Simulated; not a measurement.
Relaxed candidate structures of CuI:

A. Cmce (No. 64), oS16; a = 6.223 Å, b = 5.223 Å, c = 13.062 Å, α = β = γ = 90.00°; Cu 8d (0.284, 0.000, 0.000); I 8f (0.000, 0.217, 0.127)

B. R3m, hexagonal axes (No. 160), hR6, AFLOW prototype AB_hR6_160_3a_3a (as in SiC); a = 4.192 Å, b = 4.192 Å, c = 30.979 Å, α = 90.00°, β = 90.00°, γ = 120.00°; I 3a (0.000, 0.000, 0.000); I 3a (0.000, 0.000, 0.222); I 3a (0.000, 0.000, 0.778); Cu 3a (0.000, 0.000, 0.083); Cu 3a (0.000, 0.000, 0.306); Cu 3a (0.000, 0.000, 0.861)

C. P6₄22 (No. 181), hP6; a = 4.162 Å, b = 4.162 Å, c = 9.515 Å, α = 90.00°, β = 90.00°, γ = 120.00°; Cu 3c (0.500, 0.000, 0.000); I 3d (0.500, 0.000, 0.500)

D. P6/mmm (No. 191), hP6, AFLOW prototype AB_hP6_191_f_ad (B35, as in CoSn); a = b = 6.2351 Å, c = 4.1314 Å, α = β = 90.00°, γ = 120.00°; Cu 3f (0.000, 0.500, 0.000); I 1a (0.000, 0.000, 0.000); I 2d (0.333, 0.667, 0.500)

Q: Order them by energy per atom (lowest first) at the level PBEsol (plane waves to 420 eV, PAW, scalar-relativistic).

A: A (reference, the lowest of the structures calculated here), B (+10 meV/atom), C (+111 meV/atom), D (+0.33 eV/atom)

Q: Which candidates are metallic at this level, and what gaps do the others have?

A: No gap: D. A: 1.62 eV (no spin-orbit coupling); B: 1.20 eV (no spin-orbit coupling); C: 0.65 eV (no spin-orbit coupling).

A is layered, with no Cu–I bonds between its sheets, so its spacing and its small energy difference from B are uncertain without dispersion. 7 other generated cells of layers, chains or molecules, poorly bound without dispersion, are left out. Each run could gain symmetry but not lose that of its start, so entries can be saddle points. All of these are generated cells (placed on structure types, drawn at random, substituted or restacked) that were not matched to a known phase here. Static energies at zero pressure. The runs use different k-meshes, so differences are rounded accordingly. No spin polarisation in the result. Without a van der Waals term the distances between weakly bound units are poorly fixed. Without spin-orbit coupling the bands of the heavy element are not split, so the gap can be far off.
